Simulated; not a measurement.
According to the unnamed program at the r²SCAN level (PAW), TeMo in the CsCl type structure (Pm-3m) relaxes to a = 3.322 Å. Its formation energy from the elements is 0.41 eV/atom, with no fitted shifts.

Electronic character: metallic (no gap). Gap from r²SCAN with spin–orbit coupling: none (metallic).

An equation-of-state fit gives a bulk modulus of 163 GPa. The relaxed-ion elastic constants in GPa are C11 = 328, C12 = 80.4, C44 = 98.0. The elastic constants imply a Debye temperature near 408 K. Bader charges are Mo +0.46, Te -0.46 e.

The start of the workflow was typed in or built on a structure type; neither database checked (COD, Materials Project) lists it. It is a hypothetical cell. Symmetry was held in the r²SCAN relaxation; its stability against distortions is not shown here. The run is not spin-polarised. Its formation energy is positive at this level, so it is unstable against separation into solid Mo and Te. As this level gives no gap, shear constants depend on the k-mesh and smearing (Fermi–Dirac, 0.1 eV here). The references are the lowest solids computed at this level, not always the standard phases. Scalar-relativistic: spin–orbit coupling is off unless named, which matters more the heavier the elements.

Potentials: the earlier of the program's two PAW sets. The files were generated under PBE; for other functionals the program regenerates the frozen cores, and for LDA and PBEsol the local potential too.
